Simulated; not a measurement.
The relaxed structure here is a generated cell of Nb2C: the first start was made by placing the elements on the sites of a structure type, and the end was not matched to a known phase here, so it may be hypothetical.

One stationary structure of Nb₂C. Method: PBEsol (plane waves to 420 eV, PAW, scalar-relativistic).

```cif
data_C3Nb6
_chemical_formula_sum 'Nb6 C3'
_space_group_name_H-M_alt 'P 1'
_space_group_IT_number 1
_cell_length_a 5.96299
_cell_length_b 3.14328
_cell_length_c 6.57651
_cell_angle_alpha 90.000
_cell_angle_beta 105.038
_cell_angle_gamma 90.000
loop_
_space_group_symop_operation_xyz
  'x, y, z'
loop_
_atom_site_label
_atom_site_type_symbol
_atom_site_fract_x
_atom_site_fract_y
_atom_site_fract_z
_atom_site_occupancy
Nb1 Nb 0.74289 0.00000 0.08781 1
Nb2 Nb 0.96602 0.00000 0.77602 1
Nb3 Nb 0.30116 0.00000 0.22704 1
Nb4 Nb 0.33829 0.50000 0.87316 1
Nb5 Nb 0.02676 0.50000 0.42586 1
Nb6 Nb 0.57964 0.50000 0.56685 1
C1 C 0.04313 0.50000 0.06546 1
C2 C 0.74382 0.00000 0.41774 1
C3 C 0.27970 0.00000 0.60286 1
```

Q: Determine the symmetry and give the standard cell with its independent sites.

A: Space group Pm (No. 6); a = 5.9630 Å, b = 3.1433 Å, c = 6.5765 Å, α = 90.00°, β = 105.04°, γ = 90.00°

```csv
atom,site,symmetry,x,y,z
Nb,1a,m,0.7429,0.0000,0.0878
Nb,1a,m,0.9660,0.0000,0.7760
Nb,1a,m,0.3012,0.0000,0.2270
Nb,1b,m,0.3383,0.5000,0.8732
Nb,1b,m,0.0268,0.5000,0.4259
Nb,1b,m,0.5796,0.5000,0.5669
C,1b,m,0.0431,0.5000,0.0655
C,1a,m,0.7438,0.0000,0.4177
C,1a,m,0.2797,0.0000,0.6029
```

Q: Give the shortest distances between elements (the closest pairs, up to four, under 3.6 Å).

A: C–Nb 2.17 Å; Nb–Nb 2.66 Å; C–C 3.11 Å.

```json
{
  "volume_per_atom": "13.23 Å³",
  "density": "8.28 g/cm³",
  "band_gap": "no gap (metallic)",
  "Density of states at the Fermi level": "about 0.55 states/eV/atom (0.05 eV Fermi–Dirac broadening, 8×15×8 k-mesh)"
}
```

No spin polarisation in the result.

The run could not lose the symmetry of its start, so the end can be a saddle point.

It was reached from a disturbed copy of a P-62m (No. 189) cell (AFLOW prototype A2B_hP9_189_fg_bc (C22, as in Fe2P)), against which it lies -0.19 eV/atom.
